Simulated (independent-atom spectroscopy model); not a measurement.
## CaB₂H₄O₆: calculated X-ray and electron spectroscopy data

Density 2.451 g/cm³ (from a DFT-relaxed cell); formula mass 162 g/mol; mass fractions Ca 24.8 %, B 13.4 %, H 2.5 %, O 59.4 %.

**Photoelectron survey.** Simulated survey. Each area is atoms × Dirac-Hartree-Slater cross section × dipole angular factor (unpolarised light) × TPP-2M mean free path, with flat transmission and tabulated elemental binding energies, so there are no chemical shifts. The TPP-2M gap parameter is set to 0, which shortens the paths if the solid is an insulator. At this photon energy non-dipole terms are ignored and TPP-2M is extrapolated. Listed are full shells bound by more than 14 eV, with kinetic energy above 150 eV and area above 1 % of the strongest (a doublet is listed only if both partners pass the cuts on binding and kinetic energy, and then whole if its stronger partner passes 1 %); Auger lines and the 2s levels of N, O and F are left out, and shallow levels are bands in real solids.

Conditions: photon energy 9251.7 eV, 60° between source and analyser.

Peaks as binding energy (eV) (assignment, relative intensity): 44.3 (Ca 3s, 1.5), 188.0 (B 1s, 1.0), 346.2 (Ca 2p3/2, 2.2), 349.7 (Ca 2p1/2, 1.2), 438.4 (Ca 2s, 10.9), 532.0 (O 1s, 23.8), 4038.5 (Ca 1s, 100.0).

**Core-loss edges.** Simulated for a thin specimen: atoms × partial cross section (first Born approximation, Dirac-Hartree-Slater continuum), single scattering, no white lines or giant resonances. Listed are K, p, d and f edges from 35 to 3200 eV; where a pair is split by more than 0.35 of the window only the lower edge is given, and overlap of windows is ignored.

Conditions: 200 keV beam, collection semi-angle 10 mrad, window 200 eV.

```csv
edge (eV),assignment,relative intensity,cross section (b)
188,B K,100.0,13200
346,"Ca L2,3",61.2,16200
532,O K,46.4,2050
```

**Electron mean free paths.** Calculated: TPP-2M for λ, Dirac partial waves of free atoms for elastic scattering, and the effective attenuation length L = λ(1 − 0.738 ω), ω being the single-scattering albedo. The TPP-2M gap parameter is set to 0, which shortens the paths if the solid is an insulator. Both formulas are extrapolated above 2 keV.

TPP-2M valence count per formula unit: 48; free-electron plasmon energy 24.6 eV.

```tsv
energy (eV)	inelastic λ (nm)	elastic (nm)	transport (nm)	albedo	attenuation length (nm)
700	1.93	1.27	9.74	0.166	1.70
1200	2.91	1.91	22.6	0.114	2.67
1230	2.97	1.95	23.5	0.112	2.72
2000	4.37	2.86	51.6	0.078	4.12
3000	6.09	4.01	101	0.057	5.84
8000	13.9	9.45	549	0.025	13.6
9220	15.7	10.7	703	0.022	15.4
10000	16.8	11.5	810	0.020	16.5
```

**X-ray optical constants.** Computed refractive index n = 1 − δ + iβ (Henke tables, independent atoms, no near-edge structure). The attenuation length counts photoabsorption alone, and no critical angle is given where β exceeds 0.3 δ.

```tsv
hν (eV)	δ	β	attenuation length (μm)	critical angle (°)
96	3.729e-02	1.292e-02	0.0795	–
392.4	2.381e-03	7.667e-04	0.328	–
929.7	6.029e-04	1.288e-04	0.824	1.99
5414.7	1.769e-05	6.607e-07	27.6	0.341
7650	8.894e-06	1.795e-07	71.8	0.242
9251.7	6.076e-06	8.671e-08	123	0.200
12398.4	3.376e-06	2.794e-08	285	0.149
14200	2.571e-06	1.645e-08	422	0.130
17479.3	1.695e-06	7.268e-09	777	0.105
19100	1.419e-06	5.115e-09	1010	0.0965
```

The total electron density is 0.748 per Å³.
